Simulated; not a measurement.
## CmIr₃ (BiF3-type structure)

Level of theory: DFT, PBE with spin–orbit coupling, two-component spinors; plane waves to 420 eV with PAW datasets, 10×10×10 k-mesh, Gaussian smearing of 0.05 eV. The datasets are the program's generated set soft_2.

```xyz
4
Lattice="0.0000 3.2704 3.2704 3.2704 0.0000 3.2704 3.2704 3.2704 0.0000" Properties=species:S:1:pos:R:3 pbc="T T T"
Cm    0.0000    0.0000    0.0000
Ir    3.2704    3.2704    3.2704
Ir    1.6352    1.6352    1.6352
Ir    4.9056    4.9056    4.9056
```

The structure was built from a prototype; whether the compound forms in it isn't claimed.

Starting moments: Cm 7.0 μB on each such atom, all parallel. Spin axis [100] (Cartesian).

The run ends ferromagnetic, with site spin moments Cm 5.46; Ir -0.36 μB.

The pressure at this geometry is -0.3 GPa.

Q: Which orbitals carry the states at the Fermi level, and how many states are there?

A: Within 0.1 eV of it: Ir 5d 83 % (shares among the projected shells; no valence p shell of Ir is among them). The density of states at the Fermi level is about 6.3 states/eV per cell, averaged over 0.3 eV.

Density of states (tetrahedra, averaged over 0.3 eV; states/eV per cell of 4 atoms; energy in eV from the Fermi level; projections on Löwdin-orthogonalised atomic orbitals, summed over sites):

```
    E  total  Ir 5d  Cm 5f j=7/2  Cm 5f j=5/2  Cm 6d  Ir 6s
-7.60    0.2    0.0          0.0          0.0    0.0    0.1
-7.30    0.3    0.0          0.0          0.0    0.0    0.2
-7.00    0.3    0.0          0.0          0.0    0.0    0.2
-6.70    0.4    0.0          0.0          0.0    0.0    0.2
-6.40    0.6    0.0          0.0          0.0    0.1    0.3
-6.10    0.8    0.1          0.0          0.0    0.1    0.4
-5.80    3.5    1.3          0.0          0.0    0.7    1.2
-5.50    1.7    0.8          0.0          0.0    0.4    0.4
-5.20    2.9    1.7          0.0          0.0    0.6    0.4
-4.90    5.8    3.8          0.1          0.0    0.8    0.7
-4.60    4.3    3.0          0.1          0.0    0.6    0.4
-4.30    6.2    5.0          0.1          0.1    0.4    0.2
-4.00    7.6    6.5          0.1          0.1    0.4    0.2
-3.70    7.9    6.4          0.1          0.2    0.7    0.2
-3.40    4.4    3.4          0.1          0.2    0.4    0.2
-3.10    8.6    6.2          0.5          0.7    0.6    0.2
-2.80    6.7    4.6          0.3          0.8    0.5    0.2
-2.50    6.3    3.0          0.4          2.1    0.4    0.1
-2.20    7.7    3.7          0.8          2.4    0.4    0.1
-1.90    7.8    3.2          1.4          2.4    0.4    0.2
-1.60    6.8    2.8          1.7          1.6    0.3    0.1
-1.30    5.8    2.5          1.7          1.0    0.3    0.1
-1.00    5.3    2.8          1.5          0.5    0.2    0.1
-0.70    6.7    5.1          0.8          0.3    0.2    0.1
-0.40    7.3    6.0          0.5          0.2    0.3    0.1
-0.10    8.1    6.8          0.4          0.2    0.3    0.2
 0.20    5.2    4.1          0.2          0.2    0.3    0.2
 0.50    4.0    2.4          0.4          0.2    0.6    0.4
 0.80    2.6    1.2          0.3          0.3    0.4    0.2
 1.10    3.9    1.2          0.8          0.8    0.5    0.4
 1.40    4.6    1.0          1.3          1.2    0.5    0.3
 1.70    5.6    1.0          2.1          1.4    0.5    0.3
 2.00    7.2    1.0          3.6          1.5    0.6    0.3
 2.30    6.4    1.0          3.5          0.7    0.8    0.2
```

Of the 7.17 f electrons on Cm, 3.95 have j = 5/2 and 3.22 have j = 7/2, a share of 55 % in j = 5/2. Without spin–orbit coupling the share would be 6/14 = 43 %, in the jj limit 84 %, so the shell stands 30 % of the way to jj coupling; exchange, which aligns spins across both levels, holds it back.

Without a U the 5f levels of Cm lie too near the Fermi level, so their share of the states there, and what hangs on it, is overstated. Site moments are of spin, integrated over Gaussian weights of 0.5 Å, which gives about a tenth less on f atoms than spheres do. The moments were started parallel, and the real magnetic order may be another.

A lower state of the open shells can't be excluded.

On the Cm 5f shell the spin moment is 6.01 μB and the orbital moment 0.15 μB, parallel to it, 6.16 μB net (projected on atomic orbitals, along the moments' axis).

Run times: of two timed runs behind this (inputs of 4 atoms), the shorter took 93 s of wall time and the longer 5.6 min, on 2 threads (processor not recorded). Of these: PBE single point with spin-orbit coupling, 5.6 min. The program was a development build.
